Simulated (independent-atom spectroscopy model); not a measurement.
Simulated: angle-resolved photoelectron peak ratio of a uniform film on a substrate, with effective attenuation lengths from TPP-2M inelastic mean free paths (nominal band gaps) corrected for elastic scattering by the single-scattering albedo, Dirac-Hartree-Slater cross sections, magic-angle geometry in the dipole approximation. Angles are from the surface normal. Film Ti (4.03 g/cm³) on SiC (3.21 g/cm³), photon energy 9251.7 eV, peaks Ti 1s (film) and Si 1s (substrate).

Attenuation lengths: 6.67 nm for the film peak in the film, 10.8 nm for the substrate peak in the film and 11.2 nm in the substrate.

Question: The model is R = R∞·[1 − exp(−d/(L_f cos θ))]/exp(−d/(L_s cos θ)), with L_f and L_s the lengths of the film and substrate peaks in the film, and R∞ = 3.382 the ratio of the two bulk signals. How thick is the film?

```tsv
emission angle (°)	film/substrate ratio
0	0.189
10	0.192
20	0.201
30	0.218
40	0.247
45	0.268
50	0.295
55	0.331
```

Answer: d = 0.37 nm. At normal emission 1 − exp(−d/L_f) = 0.0540 and exp(−d/L_s) = 0.966, which gives R ≈ 0.189.
